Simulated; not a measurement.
## Pressure gauges and gaskets: equation-of-state parameters at work

Bulk modulus and its pressure derivative give the pressure that a small compression needs; a soft, simple solid makes a sensitive pressure gauge, a stiff one a good anvil or seat.

fcc Au serves as the reference. Hydrostatic compression by 3 % of the volume (V₀/V = 1.0309), no change of phase.

Levels of theory: B₀, B₀′: r²SCAN, Birch–Murnaghan fit of energy against volume; volume per atom: r²SCAN, relaxed cell.

Definitions used: linear estimate = B₀ × compression; P = (B₀/B₀′)[(V₀/V)^B₀′ − 1]; modulus under load = B₀ + B₀′P; relative pressure = P/P_ref.

```csv
crystal,B₀ (GPa),B₀′,V (Å³/atom),linear estimate (GPa),Murnaghan pressure (GPa),modulus there (GPa),pressure (relative)
"BaAlGeH (P3m1, hP4)",48.8,4.0,21.53,1.5,1.579,55.1,0.31
"SrAl2H2 (P-3m1, hP5)",41.9,3.0,16.88,1.3,1.335,45.9,0.26
PtB (NiAs type),273,4.6,11.00,8.2,8.918,314,1.75
CdS (zinc blende),60.5,4.5,25.38,1.8,1.973,69.4,0.39
"Zr5Ge3 (P6₃/mcm, hP16)",128,4.1,19.86,3.8,4.149,145,0.81
"fcc Au, reference",153,5.9,17.53,4.6,5.100,183,1.00
"Y5Ge3 (P6₃/mcm, hP16)",73.0,4.0,25.17,2.2,2.362,82.4,0.46
Ca3PbO (anti-perovskite),58.0,4.3,22.63,1.7,1.886,66.1,0.37
"K2MoCl6 (Fm-3m, cF36)",18.1,7.0,26.03,0.54,0.6139,22.4,0.120
```

Runs started from generated or typed cells of the structure named: CdS; fcc Au. Not checked to be the ambient phase: BaAlGeH (P3m1, hP4); SrAl2H2 (P-3m1, hP5); PtB (NiAs type); Ca3PbO (anti-perovskite); K2MoCl6 (Fm-3m, cF36). No claim is made that these are known or stable phases: Zr5Ge3 (P6₃/mcm, hP16); Y5Ge3 (P6₃/mcm, hP16). Spin–orbit coupling is left out unless named.

The steps for BaAlGeH (P3m1, hP4):

1. linear estimate: 48.8 × 3/100 = 1.5 GPa
2. P = (48.8/4.0) × (1.0309^4.0 − 1) = 1.579 GPa
3. modulus there: 48.8 + 4.0 × 1.579 = 55.1 GPa
4. relative pressure: 1.579/5.100 = 0.31

In order of relative pressure, highest first: PtB (NiAs type) (1.75 ± 0.088), fcc Au (1.00 ± 0.050), Zr5Ge3 (P6₃/mcm, hP16) (0.81 ± 0.041), Y5Ge3 (P6₃/mcm, hP16) (0.46 ± 0.023), CdS (0.39 ± 0.019) ≈ Ca3PbO (anti-perovskite) (0.37 ± 0.019), BaAlGeH (P3m1, hP4) (0.31 ± 0.016), SrAl2H2 (P-3m1, hP5) (0.26 ± 0.013), K2MoCl6 (Fm-3m, cF36) (0.120 ± 0.0061). The ± follows from allowances picked for this note (B₀ 5 %, B₀′ 0.4), carried to first order and added in quadrature, each row's own inputs moving alone; ≈ joins neighbours closer than their two ± added in quadrature.

The usual expectation is that B₀ falls with volume per atom (a modulus is an energy per volume, so compact lattices are stiff). These rows show that weakly (rank correlation −0.50 over 9 rows); without SrAl2H2 (P-3m1, hP5) it is −0.79.

B₀′ is the least certain number of such a fit, often by half a unit. Where several phases of a formula are at hand, those over 0.1 eV/atom above the lowest were not drawn (by r²SCAN where it compared them, else by the largest value; a layered or molecular lowest phase counts only with a dispersion term); other phases could lie lower still. Values belong to the structures named, which need not be the stable ones; other polymorphs differ. Rows were sampled with a lean to familiar crystals, related or not, whatever their agreement with measurement; tables with many equal figures were not kept. Limits of the draw: no layered crystals, B₀′ of 2 to 8; no unfamiliar magnets, and cubic perovskites only if shown or known to be stable. As a rule kept out of such tables: 4f compounds, open-shell compounds run without a Hubbard term (K2MoCl6, with open-shell 4d² Mo⁴⁺, is an exception here, at plain r²SCAN), cells found unstable in the tests at hand, cells close to a higher symmetry, and runs set to a pressure or over 12 % in volume from the crystal's fullest run.
